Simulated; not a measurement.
Relaxed SiSe2 (SiS2 type, space group Ibam):

```
SiSe2
1.0
   -3.15068     4.65079     2.92779
    3.15068    -4.65079     2.92779
    3.15068     4.65079    -2.92779
Se Si
4 2
Direct
  0.87171   0.79484   0.66655
  0.37171   0.70516   0.07686
  0.62829   0.29484   0.92314
  0.12829   0.20516   0.33345
  0.75000   0.75000   0.00000
  0.25000   0.25000   0.00000
```

These are PBEsol (plane waves to 420 eV, PAW, scalar-relativistic) values and carry that method's errors. k mesh 6×6×6 (Γ-centred), Fermi-Dirac smearing 0.05 eV. SiSe2 was relaxed with its symmetry unable to fall.

One atom of the cell was then moved (with its periodic images), all else fixed, and the forces (eV/Å) came out as:

| atom | Fx | Fy | Fz |
|---|---|---|---|
| Se1 | -0.028 | 0.054 | 0.000 |
| Se2 | 0.169 | 0.216 | 0.000 |
| Se3 | 0.064 | 0.075 | 0.000 |
| Se4 | 0.038 | -0.014 | 0.000 |
| Si5 | -0.121 | -0.165 | 0.025 |
| Si6 | -0.121 | -0.165 | -0.025 |

Which atom was moved, and by which vector (Å)?

Se2, by (-0.13, -0.13, 0.00), 0.18 Å in all.

(A displaced cell: forces are minus the slopes of the energy, force constants its curvatures, and phonons follow from these.)
